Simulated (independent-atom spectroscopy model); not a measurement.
**MgTi₂MnO₆: electron backscattering and penetration**

Material: MgTi₂MnO₆, density 4.134 g/cm³ (from a DFT-relaxed cell). Monte Carlo simulation with 6000 electron tracks, free-atom Dirac elastic cross sections and the Joy-Luo stopping power; no straggling, secondaries or channelling.

Beam tilt 45° from the normal.

| beam (keV) | backscatter coefficient | mean exit energy / beam energy | depth holding 99 % of tracks (nm) | median deposition depth (nm) | radius holding 90 % of exits (nm) |
| --- | --- | --- | --- | --- | --- |
| 5 | 0.29 | 0.67 | 190 | 58 | 130 |
| 20 | 0.30 | 0.68 | 2000 | 600 | 1400 |
| 30 | 0.29 | 0.68 | 4000 | 1300 | 2800 |

Run: 1.6 s of CPU time on 1 thread of Intel(R) Xeon(R) Processor @ 2.60GHz (shared host), peak memory 0.87 GiB.
